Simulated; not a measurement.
GaAs (wurtzite, P6_3mc) at seven volumes, HSE06 (plane waves, PAW), shape and atoms relaxed at each. One row is withheld.

```csv
V (Å³/atom),P (GPa),gap on the k-mesh (eV)
20.877,8.39,1.68
21.565,5.12,1.58
22.253,2.35,1.48
22.942,-0.01,1.29
23.630,-1.99,1.04
24.318,-3.68,0.81
25.006,?,?
```

Task: Fit the shown pressures and predict the withheld one.

Result: P = (3/2)B₀(x^(7/2) − x^(5/2))[1 + (3/4)(B′ − 4)(x − 1)] with x = (V₀/V)^(2/3). Least squares on the six rows gives V₀ = 22.941 Å³/atom, B₀ = 72.0 GPa, B′ = 4.49. At V = 25.006, x = 0.9442 and P = -5.12 GPa. The run itself gave -5.10 GPa.

Task: Do the same for the gap.

Result: A parabola in y = ln(V/V₀) gives E_g = 1.28 + (-6.7)y + (-27)y² eV; at y = 0.0862 that is 0.51 eV. The run gave 0.58 eV, so one smooth curve does not hold; the edges may move to other bands or points.

The workflow started from a Materials Project entry (that database holds measured and hypothetical structures alike); the Crystallography Open Database copy checked does not list it. It is not the phase usual at ambient conditions (space group No. 216). The cell was relaxed with HSE06 under the symmetry of its start; its stability against distortions is not shown here. Spin–orbit coupling is left out wherever it is not named.

Potentials: the earlier of the program's two PAW sets. The files were generated under PBE; for other functionals the program regenerates the frozen cores, and for LDA and PBEsol the local potential too.
